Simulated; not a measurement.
**LiBeTe: settings compared**

Launch command:

```bash
dft run input.yaml --threads 1 --pin off --max-ram 2560MiB --backend cpu --events-out ev --progress --plain --runs-dir out
```

input.yaml:

```yaml
crystal:
  lattice:
    - [4.145634, 0.0, 0.0]
    - [0.0, 4.145634, 0.0]
    - [0.0, 0.0, 6.876953]
  atoms:
    - { symbol: Te, position: [0.0, 0.5, 0.7783] }
    - { symbol: Te, position: [0.5, 0.0, 0.2217] }
    - { symbol: Li, position: [0.0, 0.5, 0.353] }
    - { symbol: Li, position: [0.5, 0.0, 0.647] }
    - { symbol: Be, position: [0.0, 0.0, 0.0] }
    - { symbol: Be, position: [0.5, 0.5, 0.0] }
  symmetry: { tolerance: 0.0003 }
kpoints:
  mp_grid: { grid: [4, 4, 3], shift: [0, 0, 0] }
magnetization:
  spin_polarized: false
scf:
  occupations: { method: fermi_dirac }
hamiltonian:
  pseudopotentials: { kind: paw }
  xc: pbe
basis:
  ecutwfc: 420
output:
  forces: true
  stress: true
  eigenvalues: true
```

Origin of the cell: a known structure type with other elements, at an estimated volume, so it need not be a known compound.

The smearing width isn't typed, so it takes its default of 0.1 eV.

Output of this run (shortened):

```
Pseudopotentials: kind: paw
Pseudopotential: Te, paw, valence charge 16, recommended cutoff 420 eV (normal), Te.paw
Pseudopotential: Li, paw, valence charge 3, recommended cutoff 420 eV (normal), Li.paw
Pseudopotential: Be, paw, valence charge 2, recommended cutoff 420 eV (normal), Be.paw
Functional definition: PBE
  exchange = pbe_x(kappa = kappa, mu = beta*pi^2/3)
  correlation = pbe_c(beta = beta)
Crystal: 6 atoms, lattice volume = 118.189 Å³
Basis set: ecut = 420 eV, 2287 PW (Γ), exchange–correlation on 60×60×96 points (8 copies of the dense FFT grid, shifted against one another)
Bands: 27, of which v1, the nominal top of the filled ones, is band 21 counted from 1 (20 counted from 0)
Symmetry: 16 space group operations
Space group: P4/nmm (ITA 129), of the structure as read, at distance tolerance 1.5e-3 Å
[… 7 lines left out …]
Initial density: superposition of atomic densities (neutral atoms: chi_scale 0, normalization atom), corrected by the library's trained network
Functional: x = pbe(κ = 0.804, μ = 0.219515), c = pbe(β = 0.066725)
SCF iter   1: F=—  HF=-14554.839023 eV  Δρ=3.06e-3  dr2=4.39e-2
SCF iter   2: F=—  HF=-14554.835057 eV  Δρ=1.73e-3  dr2=1.07e-2
SCF iter   3: F=—  HF=-14554.833824 eV  Δρ=5.62e-4  dr2=1.25e-3
SCF iter   4: F=—  HF=-14554.833594 eV  Δρ=1.80e-4  dr2=1.18e-4
SCF iter   5: F=—  HF=-14554.833573 eV  Δρ=4.56e-5  dr2=3.39e-6
SCF iter   6: F=—  HF=-14554.833502 eV  Δρ=1.14e-5  dr2=3.50e-7
SCF iter   7: F=-14554.833502 eV  HF=-14554.833502 eV  Δρ=3.71e-6  dr2=2.42e-8
SCF 1 converged in 7 iterations: F = -14554.833502 eV  dr2 = 2.42e-8
SCF converged after 7 iterations
Free energy (F): -14554.833502 eV
Harris-Foulkes:  -14554.833502 eV  (|F-HF|=5.79e-9)
Internal energy: -14554.687871 eV  (E = F + TS)
E sigma→0 (E₀):  -14554.760687 eV
Entropy (-TS):   -0.145631 eV (-24.272 meV/atom)
Fermi energy:    8.036733 eV
--- Per-component energies (eV) ---
  E_band       = -732.392814
  E_kinetic    = 439.607670
  E_local      = -3185.615581  (includes V_loc(G=0)·N_el)
  E_nonlocal   = -677.155590
  E_hartree    = 1877.438849
  E_xc         = -306.998055
  E_vxc        = -274.438757  (∫ρ·V_xc dr)
  E_paw        = -9486.613253  (= ΣΔE_a)
  E_vpaw       = -789.671667  (= ΣTr[D̂ρ^β])
  E_aug_tail   = -0.000389  (compensation charges beyond the density's cutoff)
  E_ewald      = -3215.351523
  E_smearing   = -0.145631  (= −TS)
  Σ components = -14554.833502   (vs F -14554.833502, Δ=0.00e0)
--- Forces (eV/Å), atoms counted from 1 ---
  atom   1  Te     0.000000     0.000000     0.151842
  atom   2  Te     0.000000     0.000000    -0.151842
  atom   3  Li     0.000000     0.000000    -0.074100
  atom   4  Li     0.000000     0.000000     0.074100
  atom   5  Be     0.000000     0.000000     0.000000
  atom   6  Be     0.000000     0.000000    -0.000000
  max |Σ_I F_I| component: 0.00e0 eV/Å
--- Stress (GPa, compression-positive) ---
        0.500418       0.000000       0.000000
        0.000000       0.500418       0.000000
        0.000000       0.000000      -2.439103
  P = ⅓ Tr σ = -0.4794 GPa (-4.794 kbar)
```

The same input was run again with these changes:

1. `scf.n_extra_bands` default → 8
2. `basis.xc_grid` default → 2; `scf.algorithm` default → density_mixing; `scf.mixing.preconditioner` default → kerker
3. `kpoints.mp_grid.shift` [0, 0, 0] → [0.5, 0.5, 0.5]; `hamiltonian.xc` pbe → lda
4. `crystal.lattice` scaled; `scf.max_iter` default → 60

```json
{"run": "base", "end": "converged", "SCF iterations": "7", "P (GPa)": "-0.48", "max force component (eV/Å)": "0.152", "moment (μB)": "–", "ΔE(σ→0) (meV/atom)": "0"}
{"run": "1", "end": "converged", "SCF iterations": "7", "P (GPa)": "-0.48", "max force component (eV/Å)": "0.152", "moment (μB)": "–", "ΔE(σ→0) (meV/atom)": "0.00"}
{"run": "2", "end": "converged", "SCF iterations": "7", "P (GPa)": "-0.48", "max force component (eV/Å)": "0.152", "moment (μB)": "–", "ΔE(σ→0) (meV/atom)": "0.00"}
{"run": "3", "end": "converged", "SCF iterations": "7", "P (GPa)": "-3.65", "max force component (eV/Å)": "0.081", "moment (μB)": "–", "ΔE(σ→0) (meV/atom)": "–"}
{"run": "4", "end": "converged", "SCF iterations": "7", "P (GPa)": "102.91", "max force component (eV/Å)": "8.500", "moment (μB)": "–", "ΔE(σ→0) (meV/atom)": "–"}
```

Energies are compared only where functional, datasets, charge and starting cell are the same.

Not properties of the system: run 4 (a lattice far too small).

Caveats of the base run: no spin-orbit coupling, though heavy elements are present; the k mesh is coarse if the cell is a metal.

Time of the base run: 2.2 s of wall time on 1 CPU thread(s) of a shared host, from the program's own first density.
